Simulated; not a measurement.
With PBEsol (plane waves, PAW), N in the tetragonal phase (P4_2/mnm; N on 4f) relaxes to a = 4.492 Å, c = 5.773 Å.

It is gapped at this level: 7.42 eV (indirect). The valence maximum lies on the M–A line, 98 % of the way from M and the conduction minimum at Γ.

The bulk modulus is 0.5 GPa. The relaxed-ion elastic constants in GPa are C11 = 0.9, C12 = 0.4, C13 = 0.6, C33 = 0.6, C44 = 0.4, C66 = 0.5. The elastic constants imply a Debye temperature near 55.7 K.

The first step of the workflow began from a Materials Project structure, measured or hypothetical; the Crystallography Open Database copy checked does not list it. It is not the usual solid phase (space group No. 205). The cell was relaxed with PBEsol under the symmetry of its start; its stability against distortions is not shown here. The substance is a gas or liquid at ambient conditions. A crystal of weakly bound molecules computed without a dispersion correction: the cell and the soft elastic constants depend strongly on that.

Potentials: the later of the program's two PAW sets.
